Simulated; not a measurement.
HfO2:
```
CELL_PARAMETERS angstrom
      0.00000     2.52226     2.52226
      2.52226     0.00000     2.52226
      2.52226     2.52226     0.00000
ATOMIC_POSITIONS crystal
  Hf 0.00000 0.00000 0.00000
  O  0.75000 0.75000 0.75000
  O  0.25000 0.25000 0.25000
```

Relaxed with PBEsol.

Task: Decompose the optical modes at the zone centre into irreducible representations, and say which are infrared and Raman allowed.

Result: Point group m-3m: Γ_opt = T1u + T2g. Infrared: T1u. Raman: T2g.

Task: Assign frequencies (DFPT, DFT-PBEsol with PAW potentials; without the LO–TO term).

Result: T1u 236, T2g 580 cm⁻¹.

Space group Fm-3m (fluorite). This is a known high-temperature phase of the composition, computed here at zero pressure and temperature. The PBEsol relaxation kept the symmetry of its start. At this level the phase is dynamically unstable (imaginary phonons). The run is not spin-polarised. Scalar-relativistic: spin–orbit coupling is off unless named, which matters more the heavier the elements.

Potentials: the earlier of the program's two PAW sets. The files were generated under PBE; for other functionals the program regenerates the frozen cores, and for LDA and PBEsol the local potential too.
